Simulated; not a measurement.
Input file for the program:

Input:
```yaml
crystal:
  lattice:
    - [0.0, 4.2047301885, 4.2047301885]
    - [4.2047301885, 0.0, 4.2047301885]
    - [4.2047301885, 4.2047301885, 0.0]
  atoms:
    - { symbol: Ba, position: [0.75, 0.75, 0.75] }
    - { symbol: Ba, position: [0.25, 0.25, 0.25] }
    - { symbol: Ca, position: [0.0, 0.0, 0.0] }
    - { symbol: Te, position: [0.5, 0.5, 0.5] }
    - { symbol: O, position: [0.7294974102, 0.2705025898, 0.7294974102] }
    - { symbol: O, position: [0.2705025898, 0.7294974102, 0.2705025898] }
    - { symbol: O, position: [0.7294974102, 0.2705025898, 0.2705025898] }
    - { symbol: O, position: [0.2705025898, 0.7294974102, 0.7294974102] }
    - { symbol: O, position: [0.7294974102, 0.7294974102, 0.2705025898] }
    - { symbol: O, position: [0.2705025898, 0.2705025898, 0.7294974102] }
kpoints:
  mp_grid: { grid: [6, 6, 6] }
  band_path:
    path:
      - [[0.0, 0.0, 0.0], [0.5, 0.0, 0.5], [0.625, 0.25, 0.625]]  # Γ-X-U
      - [[0.375, 0.375, 0.75], [0.0, 0.0, 0.0], [0.5, 0.5, 0.5], [0.5, 0.25, 0.75], [0.5, 0.0, 0.5]]  # K-Γ-L-W-X
      - [VBM, CBM]
    npoints: 18
hamiltonian:
  xc: r2scan
  pseudopotentials: { kind: paw }
scf:
  n_extra_bands: 20
  convergence: { dr2_threshold: 0.0000000001 }
  occupations: { method: fixed }
checkpoint: { write: static.run }
output:
  forces: true
  stress: true
  eigenvalues: true
  cutoff_correction: 700 eV
  dos:
    e_range: [-15.0, 12.0]
    de: 0.05
    nscf_kmesh: { grid: [9, 9, 9] }
    projected: { site_lists: { cell: [Ba, Ca, O, Te] } }
```

Output (shortened):

```
Pseudopotential: Ba, paw, valence charge 10
Pseudopotential: Ca, paw, valence charge 10
Pseudopotential: Te, paw, valence charge 16
Pseudopotential: O, paw, valence charge 6
Functional definition: r2SCAN
Crystal: 10 atoms, lattice volume = 148.677 Å³
Basis set: ecut = 500 eV, 3767 PW (Γ), exchange–correlation on 180×180×180 points (64 copies of the dense FFT grid, shifted against one another)
Bands: 61, of which v1, the nominal top of the filled ones, is band 41 counted from 1 (40 counted from 0)
Symmetry: 48 space group operations
Space group: Fm-3m (ITA 225), of the structure as read, at distance tolerance 5.3e-5 Å
k-points: 16 of 216
SCF iter   1: F=—  HF=-24167.311390 eV  |F-HF|=—  |Δ(HF+E_count)|=         —  Δρ=8.21e-3  dr2=1.16e-1  dr2_τ=4.16e-1  ethr=1.77e-3  ⟨swp⟩=5.4  Hψ=3888  notcnv=0  defer=274
preconditioner: auto → Resta (q_TF=auto, 2.471 Å⁻¹)
SCF iter   2: F=—  HF=-24167.617811 eV  |F-HF|=—  |Δ(HF+E_count)|=   3.06e-1  Δρ=4.56e-3  dr2=1.92e-2  dr2_τ=2.60e-3  ethr=1.41e-4  ⟨swp⟩=3.0  Hψ=1771  notcnv=0  defer=282
SCF iter   3: F=—  HF=-24167.614217 eV  |F-HF|=—  |Δ(HF+E_count)|=   3.59e-3  Δρ=1.24e-3  dr2=1.65e-3  dr2_τ=2.25e-4  ethr=2.34e-5  ⟨swp⟩=3.0  Hψ=1333  notcnv=0  defer=285
SCF iter   4: F=—  HF=-24167.614069 eV  |F-HF|=—  |Δ(HF+E_count)|=   1.48e-4  Δρ=2.81e-4  dr2=5.68e-5  dr2_τ=1.21e-5  ethr=2.01e-6  ⟨swp⟩=2.6  Hψ=1375  notcnv=0  defer=285
SCF iter   5: F=—  HF=-24167.614095 eV  |F-HF|=—  |Δ(HF+E_count)|=   2.56e-5  Δρ=6.53e-5  dr2=6.59e-6  dr2_τ=4.62e-7  ethr=6.93e-8  ⟨swp⟩=2.0  Hψ=1342  notcnv=0  defer=283
SCF iter   6: F=—  HF=-24167.614194 eV  |F-HF|=—  |Δ(HF+E_count)|=   9.96e-5  Δρ=1.08e-5  dr2=1.55e-7  dr2_τ=1.99e-8  ethr=8.04e-9  ⟨swp⟩=2.0  Hψ=1286  notcnv=0  defer=263
SCF iter   7: F=—  HF=-24167.614194 eV  |F-HF|=—  |Δ(HF+E_count)|=   2.48e-8  Δρ=3.41e-6  dr2=1.90e-8  dr2_τ=7.41e-10  ethr=1.89e-10  ⟨swp⟩=2.9  Hψ=1497  notcnv=0  defer=263
SCF iter   8: F=—  HF=-24167.614194 eV  |F-HF|=—  |Δ(HF+E_count)|=   1.81e-9  Δρ=3.01e-7  dr2=1.60e-10  dr2_τ=7.86e-12  ethr=2.32e-11  ⟨swp⟩=2.0  Hψ=1164  notcnv=0  defer=262
SCF iter   9: F=-24167.614194 eV  HF=-24167.614194 eV  |F-HF|=0.00e0  |Δ(HF+E_count)|=  2.55e-11  Δρ=7.25e-8  dr2=4.27e-12  dr2_τ=4.83e-13  ethr=1.00e-12  ⟨swp⟩=22.8  Hψ=8530  notcnv=0
SCF 1 converged in 9 iterations: F = -24167.614194 eV  dr2 = 4.27e-12
NSCF: frozen V_eff on 16 k-points
NSCF: frozen V_eff on 16 k-points
NSCF: frozen V_eff on 16 k-points
NSCF: frozen V_eff on 1 k-points
NSCF: frozen V_eff on 2 k-points
NSCF: frozen V_eff on 2 k-points
NSCF: frozen V_eff on 2 k-points
NSCF: frozen V_eff on 2 k-points
NSCF: frozen V_eff on 129 k-points
NSCF: frozen V_eff on 35 k-points
SCF converged after 9 iterations
Free energy (F): -24167.614194 eV
Harris-Foulkes:  -24167.614194 eV  (|F-HF|=0.00e0)
Internal energy: -24167.614194 eV  (E = F + TS)
E sigma→0 (E₀):  -24167.614194 eV
Estimated correction to a cutoff of 700 eV: -0.027108 eV
Fermi energy:    8.804474 eV
--- Per-component energies (eV) ---
  E_band       = -381.130715
  E_kinetic    = 1868.573950
  E_local      = -4699.523138  (includes V_loc(G=0)·N_el)
  E_nonlocal   = 150.153120
  E_hartree    = 2112.802939
  E_xc         = -1013.891452
  E_vxc        = -1245.686408  (∫ρ·V_xc dr)
  E_paw        = -17019.990715  (= ΣΔE_a)
  E_vpaw       = -754.452660  (= ΣTr[D̂ρ^β])
  E_aug_tail   = 0.005939  (compensation charges beyond the density's cutoff)
  E_vtau       = 74.192497  (kinetic-family band-sum trace: ∫τ·v_τ [+ j·A + Jᵃ·Aᵃ] dr)
  E_ewald      = -5565.758214
  E_core_change = 0.013377  (= ΣΔE_core)
  E_smearing   =  0.000000  (= −TS)
  E_closure    = 0.000000  (closes the sum)
  Σ components = -24167.614194   (vs F -24167.614194, Δ=0.00e0)
  [band-id]    e_kinetic+e_local+e_nonlocal+2·e_hartree+e_vxc+e_vpaw+e_augmentation_tail+e_vtau = -381.130823   (vs E_band -381.130715, Δ=-1.08e-4)
--- Forces (eV/Å), atoms counted from 1 ---
  atom   1  Ba     0.00000000     0.00000000     0.00000000
  atom   2  Ba     0.00000000     0.00000000     0.00000000
  atom   3  Ca     0.00000000     0.00000000     0.00000000
  atom   4  Te     0.00000000     0.00000000     0.00000000
  atom   5  O      0.00000000    -0.00228924     0.00000000
  atom   6  O      0.00000000     0.00228924     0.00000000
  atom   7  O      0.00228924     0.00000000     0.00000000
  atom   8  O     -0.00228924     0.00000000     0.00000000
  atom   9  O      0.00000000     0.00000000    -0.00228924
  atom  10  O      0.00000000     0.00000000     0.00228924
  max |Σ_I F_I| component: 3.79e-18 eV/Å
--- Stress (GPa, compression-positive) ---
        0.003711       0.000000       0.000000
        0.000000       0.003711       0.000000
        0.000000       0.000000       0.003711
  P = ⅓ Tr σ = 0.0037 GPa (0.037 kbar)
--- Band table (eV; the first three rows and the last of 16) ---
  k-point 0: bands = ["-30.0753", "-29.3173", "-29.3173", "-29.1926", "-29.1926", "-29.1926", "-17.1054", "-16.9621", "-10.9348", "-10.7307", "-10.7307", "-10.7307", "-8.5702", "-8.5702", "-8.5702", "-8.0014", "-8.0014", "-2.2476", "-2.2476", "-2.2476", …
  k-point 1: bands = ["-30.0753", "-29.3173", "-29.3173", "-29.1926", "-29.1926", "-29.1926", "-17.0936", "-16.9692", "-11.1277", "-10.7120", "-10.7120", "-10.4922", "-8.7146", "-8.7146", "-8.6798", "-7.8756", "-7.8756", "-2.1962", "-2.1962", "-2.1265", …
  k-point 2: bands = ["-30.0752", "-29.3173", "-29.3173", "-29.1926", "-29.1926", "-29.1926", "-17.0628", "-16.9906", "-11.3185", "-10.6716", "-10.6716", "-10.1629", "-8.9448", "-8.9243", "-8.9243", "-7.7061", "-7.7061", "-2.0688", "-2.0688", "-1.8773", …
  k-point 15: bands = ["-30.0753", "-29.3173", "-29.3172", "-29.1926", "-29.1926", "-29.1926", "-17.0327", "-17.0086", "-11.2089", "-10.7460", "-10.7299", "-10.4541", "-8.9941", "-8.5924", "-8.5533", "-8.1139", "-7.7928", "-1.9258", "-1.8842", "-1.8243", …
```

Cost: roughly 3.0 core-minutes on shared cores.

The first step of the workflow began from a Materials Project structure, measured or hypothetical; the Crystallography Open Database files this formula in space group No. 225, but the cells were not matched. Its standing as an ambient phase is unchecked. The r²SCAN relaxation kept the symmetry of its start; whether a distortion lowers the energy is not shown. Scalar-relativistic: spin–orbit coupling is off unless named, which matters more the heavier the elements.

Potentials: the later of the program's two PAW sets.

The program is a plane-wave DFT code.
